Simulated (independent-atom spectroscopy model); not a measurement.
## X-ray reflectivity of Si₃N₄ / MgF₂ / Ti / Si

Model calculation of the specular X-ray reflectivity by Parratt recursion with Névot-Croce roughness and Henke factors; no beam divergence or background; θ is the grazing angle of incidence, not 2θ. Photon energy 8047.8 eV; layers from the top.

```csv
layer,density (g/cm³),thickness (nm),roughness of its top (nm)
Si₃N₄,2.79,5.8,0.6
MgF₂,2.9,52.7,0.12
Ti,4.29,7.34,0.79
Si,2.33,substrate,0.89
```

(θ (°), log₁₀ R): (0.060, 0.00), (0.070, 0.00), (0.080, 0.00), (0.090, 0.00), (0.100, -0.01), (0.110, -0.01), (0.120, -0.01), (0.130, -0.01), (0.140, -0.01), (0.150, -0.01), (0.160, -0.01), (0.170, -0.01), (0.180, -0.01), (0.190, -0.01), (0.200, -0.02), (0.210, -0.02), (0.220, -0.02), (0.230, -0.03), (0.240, -0.05), (0.250, -0.48), (0.260, -0.28), (0.270, -0.52), (0.280, -1.65), (0.290, -0.58), (0.300, -0.61), (0.310, -1.20), (0.320, -1.89), (0.330, -0.97), (0.340, -0.86), (0.350, -1.09), (0.360, -1.90), (0.370, -2.07), (0.380, -1.33), (0.390, -1.19), (0.400, -1.33), (0.410, -1.85), (0.420, -3.62), (0.430, -1.98), (0.440, -1.60), (0.450, -1.56), (0.460, -1.78), (0.470, -2.39), (0.480, -4.04), (0.490, -2.32), (0.500, -1.97), (0.510, -1.94), (0.520, -2.13), (0.530, -2.64), (0.540, -3.51), (0.550, -2.76), (0.560, -2.40), (0.570, -2.33), (0.580, -2.47), (0.590, -2.79), (0.600, -3.13), (0.610, -3.01), (0.620, -2.80), (0.630, -2.76), (0.640, -2.85), (0.650, -3.01)

The reflectivity stays below one half from 0.27° on. Away from its ends the grid shows 8 minima deeper than 0.02 in log₁₀ R, and log₁₀ R is -3.0 at 0.65°.
